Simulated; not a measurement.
Sr₃SbN (anti-perovskite), relaxed and computed with several functionals (plane waves, PAW).

| functional | a (Å) | gap (eV) | B₀ by P(V) fit (GPa) |
|---|---|---|---|
| LDA | 5.072 | 0.10 | 55.0 |
| r²SCAN | 5.186 | 0.57 | 50.1 |
| HSE06 | 5.179 | 0.97 | 49.9 |

Standing as an ambient phase not checked: Sr3SbN, anti-perovskite. All cells were relaxed under the symmetry of their starts (and spin orders); stability against distortions was not tested throughout. Scalar-relativistic: spin–orbit coupling is off unless named, which matters more the heavier the elements.

Potentials: the later of the program's two PAW sets.

The program is a plane-wave DFT code.
